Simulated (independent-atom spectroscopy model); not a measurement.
Simulated for a thin foil from relativistic binary-encounter-Bethe cross sections with tabulated yields, Coster-Kronig feeding and branching; no absorption or detector response. Only a fixed set of main lines is modelled (Kα, Kβ; from Sc Lℓ, Lη, Lα, Lβ1-4,6,15, Lγ1-3; from Gd Mα and Mβ, which are rough), and Siegbahn partners within 80 eV are merged at their weighted mean. Lines under 0.5 % are left out. Conditions: 200 keV beam, spectrum up to 20 keV.

**Question.** Every element of the compound shows at least one peak. Which elements are present, and in what ratio?

```
energy (keV)  relative intensity
       0.615                 7.8
       0.628                 2.1
       0.704                73.5
       0.718                21.0
       0.792                 4.2
       4.289                 1.8
       4.730                0.56
       4.838                46.4
       5.263                20.5
       5.276                 3.1
       5.363                 4.8
       5.613                 7.5
       6.054                 3.4
       6.335                 1.8
       6.400               100.0
       7.058                13.4
```

In this model the signal per atom, relative to the largest, is 1.00 for the peak at 6.400, 0.928 for the peak at 4.838.

**Answer.** CeFe₂. Assignments: 0.615 Fe Lℓ, 0.628 Fe Lη, 0.704 Fe Lα1,2, 0.718 Fe Lβ1, 0.792 Fe Lβ3,4, 4.289 Ce Lℓ, 4.730 Ce Lη, 4.838 Ce Lα1,2, 5.263 Ce Lβ1, 5.276 Ce Lβ4, 5.363 Ce Lβ3, 5.613 Ce Lβ2,15, 6.054 Ce Lγ1, 6.335 Ce Lγ2,3, 6.400 Fe Kα1,2, 7.058 Fe Kβ1,3. Intensity over signal per atom gives Fe 100.0/1.00 ≈ 100, Ce 46.4/0.928 ≈ 50, in the ratio 2 : 1.
